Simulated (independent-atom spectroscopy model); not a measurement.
**X-ray reflectivity of Pd / Ag / TiO₂ / MgF₂ / SiC**

Calculated: specular X-ray reflectivity by Parratt recursion with Névot-Croce roughness and Henke factors; no beam divergence or background; θ is the grazing angle of incidence, not 2θ. Photon energy 10000 eV; layers from the top.

```
layer  density (g/cm³)  thickness (nm)  roughness of its top (nm)
   Pd            10.81            2.06                        0.1
   Ag             9.57              10                       0.56
 TiO₂             4.21            9.05                       0.16
 MgF₂             3.07            4.02                        0.9
  SiC             3.21       substrate                       0.52
```

(θ (°), log₁₀ R): (0.080, -0.01), (0.110, -0.02), (0.140, -0.02), (0.170, -0.03), (0.200, -0.04), (0.230, -0.05), (0.260, -0.07), (0.290, -0.11), (0.320, -0.19), (0.350, -0.34), (0.380, -0.58), (0.410, -1.03), (0.440, -1.77), (0.470, -1.66), (0.500, -1.39), (0.530, -1.37), (0.560, -1.50), (0.590, -1.71), (0.620, -1.96), (0.650, -2.26), (0.680, -2.55), (0.710, -2.51), (0.740, -2.29), (0.770, -2.16), (0.800, -2.15), (0.830, -2.24), (0.860, -2.42), (0.890, -2.69), (0.920, -3.02), (0.950, -3.21), (0.980, -3.08), (1.010, -2.90), (1.040, -2.79), (1.070, -2.76), (1.100, -2.80), (1.130, -2.91), (1.160, -3.11), (1.190, -3.42), (1.220, -3.77), (1.250, -3.73), (1.280, -3.47), (1.310, -3.30), (1.340, -3.24), (1.370, -3.25), (1.400, -3.32), (1.430, -3.47), (1.460, -3.71), (1.490, -4.05), (1.520, -4.24), (1.550, -4.02)

The reflectivity stays below one half from 0.35° on. Away from its ends the grid shows 5 minima deeper than 0.02 in log₁₀ R, and log₁₀ R is -4.0 at 1.55°.
